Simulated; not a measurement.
## CrGe3: balancing the decomposition

These are results of DFT PBE, scalar-relativistic, plane waves, PAW, not measurements. Settings: cutoff 420 eV, Γ-centred meshes spaced at most about 0.3 Å⁻¹, and about 0.25 Å⁻¹ or finer for metals (2π included), Gaussian smearing. Spin is collinear in cells that carry moments; the others ran without spin or lost their moments.

Energies over the elements count from the elements' standard structures at the same level, with no fitted energy shifts.

Temperature and zero-point effects are left out. The magnetic state reached may not be the lowest.

A trial structure of CrGe3 (reached from: random cell; relaxed: space group P6/mmm (No. 191), a = 5.458 Å, c = 2.784 Å) has a formation energy of 0.453 eV/atom. At its composition the lowest mixture among the elements and 3 reference phases computed alike (others may be missing) consists of these:

| phase | source | ΔE_f (eV/atom) |
| --- | --- | --- |
| Ge (solid) | element | -0.003 |
| Cr3Ge (Pm-3n) | Materials Project | -0.110 |

The lowest database cell of Ge (-0.003) lies slightly below the reference, hence the non-zero entry.

Problem. Write the balanced decomposition and find its energy per atom, per formula unit and per mole of formula units.

Solution. Balancing Cr and Ge gives 3 CrGe3 → 8 Ge + Cr3Ge. The left side holds 12 atoms, and the products take 8/12 (Ge) and 4/12 (Cr3Ge) of them. The mixture therefore lies at 8/12 × (-0.003) + 4/12 × (-0.110) = -0.039 eV/atom. The reaction energy is -0.039 − (0.453) = -0.492 eV/atom. Times 4 atoms that is -1.968 eV per CrGe3, and times 96.485 it is -190 kJ per mole of CrGe3. Decomposition is downhill, so the trial structure is unstable against this mixture.
